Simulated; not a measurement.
Is this ZrIn2S2 stable against decomposition?

The calculation used DFT PBE, scalar-relativistic, plane waves, PAW. Settings: cutoff 420 eV, Γ-centred meshes spaced at most about 0.3 Å⁻¹, and about 0.25 Å⁻¹ or finer for metals (2π included), Gaussian smearing. No spin polarisation.

The zero of energy is the elements' standard structures at the same level; no fitted shifts are applied.

Temperature and zero-point effects are left out. No dispersion correction is applied, so the spacing and binding between layers, chains or molecules are poorly described (ZrS2 P-3m1). The reference form of S is held partly by dispersion forces, which this level lacks.

The competitors are the elements and 17 reference phases of this chemical system (from databases or known types, among them In2S3, In3S, In3S4, In6S7, InS, Zr2S, Zr3In, Zr3S), relaxed at the same level; other known phases may be missing.

The candidate was reached from: Sm2InNi2 type (Cmmm).

```
Zr In S
1.0
     1.64354  -10.31044    0.00000
     1.64354   10.31044    0.00000
     0.00000    0.00000    3.28565
Zr In S
1 2 2
Direct
  0.00000 0.00000 0.00000
  0.17522 0.82478 0.00000
  0.82478 0.17522 0.00000
  0.42980 0.57020 0.50000
  0.57020 0.42980 0.50000
```

Q: Is it stable, and against what?

A: Not stable. Its formation energy is -0.766 eV/atom. The lowest competing mixture at this composition is this:

| phase | space group | source | share of atoms | ΔE_f (eV/atom) |
| --- | --- | --- | --- | --- |
| In | - | element | 0.4000 | -0.0017 |
| ZrS2 | P-3m1 (No. 164) | COD | 0.6000 | -1.566 |

The lowest database cell of In (-0.0017) lies slightly below the reference, hence the non-zero entry.

The mixture lies at -0.940 eV/atom, and the candidate lies 174 meV/atom above it (175 meV/atom from unrounded values). The candidate matches no cell in the subsets of the Crystallography Open Database and the Materials Project at hand. It is metastable at best. Whether it is a true minimum wasn't tested by phonons.
